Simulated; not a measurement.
Relaxed-ion elastic tensor of AlP (NiAs type, P6_3/mmc) in GPa (Voigt order), plane-wave PAW PBEsol; density 3.03 g/cm³, 15.89 Å³ per atom.

```
 182  77.3  67.8   0.0   0.0   0.0
77.3   182  67.8   0.0   0.0   0.0
67.8  67.8   203   0.0   0.0   0.0
 0.0   0.0   0.0  44.5   0.0   0.0
 0.0   0.0   0.0   0.0  44.5   0.0
 0.0   0.0   0.0   0.0   0.0  52.2
```

Task: Is the crystal mechanically stable?

Result: Yes: the smallest eigenvalue of C is 44.5 GPa.

Task: Work out the Voigt, Reuss and Hill averages.

Result: K_V = 110, K_R = 110, K_H = 110; G_V = 51.9, G_R = 50.8, G_H = 51.3 GPa.

Task: Give Young's modulus, Poisson's ratio, Pugh's ratio and the universal anisotropy index.

Result: E = 9KG/(3K + G) = 133 GPa; ν = 0.30; K/G = 2.15 (ductile by the Pugh limit of 1.75); A_U = 5G_V/G_R + K_V/K_R − 6 = 0.10.

Task: Estimate the sound speeds and the Debye temperature.

Result: v_l = √((K + 4G/3)/ρ) = 7680 m/s, v_t = √(G/ρ) = 4120 m/s, mean 4600 m/s; Θ = (h/k)(3n/4πV)^(1/3) v_m = 544 K.

Task: How much does each axis shrink under pressure?

Result: Linear compressibilities β_i = Σ_j S_ij (j = 1 to 3): x 3.1, y 3.1, z 2.8 per TPa.

The start of the workflow was typed in or built on a structure type; neither database checked (COD, Materials Project) lists it. It is not the phase usual at ambient conditions (space group No. 216). Symmetry was held in the PBEsol relaxation; of distortions, only those at the zone centre were tested. As this level gives no gap, shear constants depend on the k-mesh and smearing (Fermi–Dirac, 0.1 eV here). On the denser mesh and wider smearing of the elastic run this cell carries a stress of 0.5 GPa.

Potentials: the earlier of the program's two PAW sets. The files were generated under PBE; for other functionals the program regenerates the frozen cores, and for LDA and PBEsol the local potential too.
